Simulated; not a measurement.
## Is this Cd4Se stable against decomposition?

Method: DFT PBE, scalar-relativistic, plane waves, PAW. All cells share a 420 eV cutoff and Γ-centred k meshes spaced about 0.3 Å⁻¹ or finer (0.25 for metals, 2π included). No spin polarisation.

Formation energies are uncorrected and refer to the elements' standard structures at the same level.

Temperature and zero-point effects are left out. The reference form of Se is held partly by dispersion forces, which this level lacks.

The competitors are the elements and 2 reference phases of this chemical system (from databases or known types: CdSe, CdSe2), relaxed at the same level; other known phases may be missing.


```
Cd Se
1.0
     4.23953    0.00000    0.00000
     0.00000    4.23953    0.00000
     0.00000    0.00000    7.84461
Cd Se
4 1
Cartesian
  2.1198 0.0000 6.1501
  0.0000 2.1198 1.6946
  0.0000 0.0000 3.9223
  2.1198 2.1198 3.9223
  0.0000 0.0000 0.0000
```

Question: Into what would it decompose?

Answer: Its formation energy is -0.113 eV/atom. The lowest competing mixture at this composition is this:

```
phase      space group             source  share of atoms  ΔE_f (eV/atom)
   Cd                -            element          0.6000         -0.0060
 CdSe  F-43m (No. 216)  Materials Project          0.4000          -0.633
```

The lowest database cell of Cd (-0.0060) lies slightly below the reference, hence the non-zero entry.

The mixture lies at -0.257 eV/atom, and the candidate lies 144 meV/atom above it. The candidate matches no cell in the subsets of the Crystallography Open Database and the Materials Project at hand. It is metastable at best. Phonons aren't part of this comparison.
